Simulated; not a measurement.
HfGeO3:
```cif
data_GeHfO3
_chemical_formula_sum 'Hf1 Ge1 O3'
_space_group_name_H-M_alt 'P4mm'
_space_group_IT_number 99
_space_group_name_Hall 'P 4 -2'
_cell_length_a 4.01590
_cell_length_b 4.01590
_cell_length_c 4.25186
_cell_angle_alpha 90.000
_cell_angle_beta 90.000
_cell_angle_gamma 90.000
loop_
_atom_site_label
_atom_site_type_symbol
_atom_site_symmetry_multiplicity
_atom_site_Wyckoff_symbol
_atom_site_fract_x
_atom_site_fract_y
_atom_site_fract_z
_atom_site_occupancy
Hf1 Hf 1 b 0.50000 0.50000 0.56782 1
Ge1 Ge 1 a 0.00000 0.00000 0.19397 1
O1 O 2 c 0.00000 0.50000 0.45562 1
O2 O 1 b 0.50000 0.50000 0.01716 1
```

Relaxed at zero pressure with plane-wave PAW r²SCAN.

Q: The volume is raised by 3 % and shape and atoms relax at that volume. What pressure results, and how do the axes share the change?

A: -3.4 GPa; a 0.8 %, b 0.8 %, c 1.3 %; the energy rises by 5 meV/atom.

Q: Give the new structure.

A: 
Space group P4mm (No. 99); a = b = 4.049 Å, c = 4.309 Å, α = β = γ = 90.00°

```csv
atom,site,symmetry,x,y,z
Hf,1b,4mm,0.5000,0.5000,0.5670
Ge,1a,4mm,0.0000,0.0000,0.2002
O,2c,2mm.,0.0000,0.5000,0.4563
O,1b,4mm,0.5000,0.5000,0.0104
```

The phase is kept; no other phase was compared at this pressure.

The start of the workflow was typed in or built on a structure type; neither database checked (COD, Materials Project) lists it. Its standing as an ambient phase is unchecked. Symmetry was held in the r²SCAN relaxation; its stability against distortions is not shown here. The run is not spin-polarised. Spin–orbit coupling is left out wherever it is not named.

Potentials: the earlier of the program's two PAW sets. The files were generated under PBE; for other functionals the program regenerates the frozen cores, and for LDA and PBEsol the local potential too.
